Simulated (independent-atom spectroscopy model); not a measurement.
**X-ray reflectivity of Ga₂O₃ / BN / InP**

Calculated: specular X-ray reflectivity by Parratt recursion with Névot-Croce roughness and Henke factors; no beam divergence or background; θ is the grazing angle of incidence, not 2θ. Photon energy 17479.3 eV; layers from the top.

```
layer  density (g/cm³)  thickness (nm)  roughness of its top (nm)
Ga₂O₃             5.75            10.7                       0.72
   BN             1.89            2.63                       0.17
  InP             4.81       substrate                       0.32
```

```csv
θ (°),log₁₀ R
0.08,-0.02
0.11,-0.04
0.14,-0.40
0.17,-0.56
0.2,-0.91
0.23,-1.71
0.26,-3.37
0.29,-1.99
0.32,-1.87
0.35,-2.11
0.38,-2.71
0.41,-3.75
0.44,-2.99
0.47,-2.77
0.5,-2.88
0.53,-3.27
0.56,-4.08
0.59,-4.32
0.62,-3.86
0.65,-3.81
0.68,-4.02
0.71,-4.45
0.74,-5.15
0.77,-6.61
0.8,-5.62
0.83,-5.01
0.86,-4.73
0.89,-4.66
0.92,-4.74
0.95,-4.89
0.98,-4.91
1.01,-4.80
1.04,-4.72
1.07,-4.74
1.1,-4.82
1.13,-4.91
1.16,-4.97
1.19,-5.00
1.22,-5.05
1.25,-5.13
1.28,-5.25
1.31,-5.37
1.34,-5.48
1.37,-5.58
1.4,-5.69
1.43,-5.82
1.46,-5.94
1.49,-6.05
1.52,-6.13
1.55,-6.17
```

The reflectivity stays below one half from 0.14° on. Away from its ends the grid shows 5 minima deeper than 0.02 in log₁₀ R, and log₁₀ R is -6.2 at 1.55°.
